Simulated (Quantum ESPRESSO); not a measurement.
# Band energies of MoSe₂ monolayer

```xyz
3
Lattice="3.2834 0.0000 0.0000 -1.6417 2.8435 0.0000 0.0000 0.0000 16.3000" Properties=species:S:1:pos:R:3 pbc="T T T"
Se     0.0000     1.8957    -1.6750
Se     0.0000     1.8957     1.6750
Mo     1.6417     0.9478     0.0000
```

PBE (stringent potentials; pw.x of Quantum ESPRESSO, ONCV potentials, no spin-orbit coupling); path ΓMKΓ; energies in eV from the valence-band maximum.

```csv
k (1/Å),point,band 27,band 28,band 29,band 30,band 31,band 32,band 33,band 34
0.00,Γ,-2.10,-1.94,-1.11,-1.11,-0.36,2.92,2.92,3.15
0.11,,-2.07,-2.05,-1.17,-1.05,-0.37,2.80,2.96,2.97
0.33,,-2.63,-1.80,-1.56,-1.00,-0.48,2.17,2.38,2.73
0.44,,-3.00,-1.82,-1.58,-1.17,-0.64,1.90,2.39,2.50
0.66,,-3.82,-2.30,-1.62,-1.11,-1.00,1.85,2.12,2.84
0.77,,-3.86,-2.49,-1.78,-1.03,-0.89,1.98,2.02,3.12
0.99,,-3.85,-2.72,-1.95,-0.80,-0.64,1.96,2.30,3.51
1.10,M,-3.86,-2.75,-1.97,-0.74,-0.61,1.96,2.36,3.56
1.32,,-3.80,-2.91,-1.95,-1.65,-0.32,1.97,2.48,3.45
1.42,,-3.75,-3.01,-2.30,-1.97,-0.25,1.89,2.65,3.05
1.64,,-3.82,-3.34,-3.03,-2.14,-0.05,1.62,2.58,3.04
1.74,K,-4.02,-3.41,-3.00,-2.19,0.00,1.55,2.54,3.12
1.94,,-3.58,-3.26,-3.11,-1.98,-0.20,1.76,2.62,2.81
2.04,,-3.53,-3.18,-2.93,-1.76,-0.37,1.86,2.53,2.65
2.23,,-3.69,-3.18,-2.16,-1.31,-0.62,1.66,2.28,2.53
2.33,,-3.64,-3.06,-1.84,-1.12,-0.70,1.58,2.24,2.40
2.53,,-3.01,-2.39,-1.60,-0.89,-0.68,1.78,2.21,2.35
2.63,,-2.75,-1.95,-1.72,-0.86,-0.55,2.00,2.24,2.55
2.82,,-2.24,-1.99,-1.31,-0.96,-0.39,2.60,2.67,2.97
3.02,Γ,-2.10,-1.94,-1.11,-1.11,-0.36,2.92,2.92,3.15
```

The PBE gap is direct, 1.55 eV at K. The valence-band maximum lies 5.26 eV below the vacuum level.

Spin-orbit splittings are left out.

Geometry relaxed with PBE+D3(BJ).
